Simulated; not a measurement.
Is this MgBeS3 stable against decomposition?

Method: DFT PBE, scalar-relativistic, plane waves, PAW. All cells share a 420 eV cutoff and Γ-centred k meshes spaced at most about 0.3 Å⁻¹ (about 0.25 or finer for metals, 2π included). No spin polarisation.

Energies over the elements count from the elements' standard structures at the same level, with no fitted energy shifts.

All energies are static (0 K, no zero-point motion). The reference form of S is held partly by dispersion forces, which this level lacks.

The competitors are the elements and 8 reference phases of this chemical system (from databases or known types: BeS, MgBe, MgBe13, MgBe3, MgBeS2, MgS, MgS2, MgS3), relaxed at the same level; other known phases may be missing.

The candidate was reached from: RbCuBr3 type (Pm-3m).

```cif
data_structure
_symmetry_space_group_name_H-M 'Pm-3m'
_symmetry_Int_Tables_number 221
_cell_length_a 4.3921
_cell_length_b 4.3921
_cell_length_c 4.3921
_cell_angle_alpha 90.000
_cell_angle_beta 90.000
_cell_angle_gamma 90.000
_cell_volume 84.73
loop_
_atom_site_label
_atom_site_type_symbol
_atom_site_symmetry_multiplicity
_atom_site_Wyckoff_symbol
_atom_site_fract_x
_atom_site_fract_y
_atom_site_fract_z
_atom_site_occupancy
Mg1 Mg 1 b 0.50000 0.50000 0.50000 1
Be1 Be 1 a 0.00000 0.00000 0.00000 1
S1 S 3 d 0.50000 0.00000 0.00000 1
```

Problem. Into what would it decompose?

Solution. Its formation energy is -0.085 eV/atom. The lowest competing mixture at this composition is this:

| phase | space group | source | share of atoms | ΔE_f (eV/atom) |
| --- | --- | --- | --- | --- |
| S | - | element | 0.2000 | -0.0011 |
| BeS | F-43m (No. 216) | COD | 0.4000 | -1.070 |
| MgS | Fm-3m (No. 225) | textbook type | 0.4000 | -1.444 |

The lowest database cell of S (-0.0011) lies slightly below the reference, hence the non-zero entry.

The mixture lies at -1.006 eV/atom, and the candidate lies 0.92 eV/atom above it. The candidate matches no cell in the subsets of the Crystallography Open Database and the Materials Project at hand. A phase this far over the hull is unlikely to be made. Shaken at random and relaxed again it fell by 0.76 eV/atom, so it probably isn't a firm minimum. It has the cubic perovskite type.
